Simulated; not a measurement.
## LaScMn2Si2: frames of a relaxation, 2 La, 2 Sc on the 4 sites of La, cell and atoms relaxed

Level of theory: PBE, collinear spin, scalar-relativistic; plane waves to 420 eV (PAW set soft_2), k-mesh 4×4×4.

Positions in Å and forces in eV/Å; free energies count from the last frame, each frame in a plane-wave basis chosen at its own cell.

```
12
Lattice="3.900 -3.900 0.000 3.900 3.900 0.000 0.000 0.000 7.249" Properties=species:S:1:pos:R:3:forces:R:3 pbc="T T T" step=1 dE=1.035eV
Sc    3.933    1.962    2.301   -0.131   -0.035   -0.837
La    3.900   -1.970    2.286    0.127    0.257    1.707
La    1.911   -0.010    4.925    0.513   -0.008   -1.629
Sc    5.861   -0.012    4.948   -0.036    0.006    0.714
Mn    3.913   -0.002    0.008    0.083    0.189   -0.270
Mn    0.015   -0.008   -0.034   -0.536   -0.460    0.323
Mn    1.924    1.958   -0.033    0.786    0.302    0.331
Mn    1.954   -1.949   -0.022   -0.232   -0.247    0.033
Si    3.918    1.937    5.981   -0.352   -0.228   -1.170
Si    3.911   -1.982    5.969   -0.454    0.595   -1.321
Si    5.847    0.031    1.248    0.144   -0.413    1.091
Si    1.948   -0.003    1.261    0.087    0.042    1.029
```

```
12
Lattice="3.870 -3.867 -0.001 3.848 3.846 -0.001 -0.002 0.001 7.623" Properties=species:S:1:pos:R:3:forces:R:3 pbc="T T T" step=6 dE=0.000eV
Sc    3.857    1.913    2.137   -0.001    0.001   -0.001
La    3.868   -1.943    2.662    0.000    0.000    0.001
La    1.930   -0.009    4.932    0.001    0.001   -0.001
Sc    5.789   -0.019    5.456   -0.001    0.000    0.000
Mn    3.841   -0.035   -0.014   -0.003   -0.003   -0.001
Mn    0.023    0.016   -0.013    0.004    0.003    0.000
Mn    1.907    1.899   -0.015   -0.003   -0.003    0.001
Mn    1.958   -1.917   -0.015    0.003    0.002    0.002
Si    3.855    1.914    6.215   -0.001    0.000    0.003
Si    3.865   -1.942    6.127    0.002   -0.001    0.012
Si    5.791   -0.020    1.378    0.001   -0.001   -0.003
Si    1.932   -0.010    1.466   -0.001    0.001   -0.013
```

Run time: the PBE cell relaxation behind this (12 atoms in its input) needed 3.1 min on 8 threads of Arm Neoverse V2, with a peak memory of 1.7 GiB. Command: `dft run input.yaml --threads 8 --pin off --max-ram 14336MiB --backend cpu --events-out ev --progress --plain --runs-dir out`. The host was shared with other jobs. The program was a development build.
